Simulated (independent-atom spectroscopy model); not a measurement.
## X-ray reflectivity of GaN / BN / TiN / LiF / Si

Simulated: specular X-ray reflectivity by Parratt recursion with Névot-Croce roughness and Henke factors; no beam divergence or background; θ is the grazing angle of incidence, not 2θ. Photon energy 8047.8 eV; layers from the top.

```csv
layer,density (g/cm³),thickness (nm),roughness of its top (nm)
GaN,5.92,8.29,0.31
BN,1.99,30.4,0.86
TiN,5.21,9.06,0.12
LiF,2.33,8.97,0.21
Si,2.33,substrate,0.86
```

(θ (°), log₁₀ R): (0.070, 0.00), (0.090, -0.01), (0.110, -0.01), (0.130, -0.01), (0.150, -0.01), (0.170, -0.01), (0.190, -0.02), (0.210, -0.02), (0.230, -0.16), (0.250, -0.04), (0.270, -0.08), (0.290, -1.18), (0.310, -0.15), (0.330, -0.14), (0.350, -0.30), (0.370, -1.48), (0.390, -0.58), (0.410, -0.44), (0.430, -0.62), (0.450, -1.28), (0.470, -1.71), (0.490, -1.20), (0.510, -1.23), (0.530, -1.60), (0.550, -2.23), (0.570, -2.48), (0.590, -2.66), (0.610, -2.72), (0.630, -2.38), (0.650, -2.41), (0.670, -3.31), (0.690, -2.80), (0.710, -2.07), (0.730, -1.92), (0.750, -2.16), (0.770, -3.28), (0.790, -2.68), (0.810, -2.07), (0.830, -1.98), (0.850, -2.24), (0.870, -3.03), (0.890, -3.13), (0.910, -2.51), (0.930, -2.42), (0.950, -2.64), (0.970, -3.11), (0.990, -3.37), (1.010, -3.27), (1.030, -3.35), (1.050, -3.38), (1.070, -3.23), (1.090, -3.26), (1.110, -3.79), (1.130, -4.52), (1.150, -3.27), (1.170, -2.97), (1.190, -3.08), (1.210, -3.75), (1.230, -4.07), (1.250, -3.14)

The reflectivity stays below one half from 0.37° on. Away from its ends the grid shows 12 minima deeper than 0.02 in log₁₀ R, and log₁₀ R is -3.1 at 1.25°. Above the critical angle this step would barely resolve the fastest fringes.
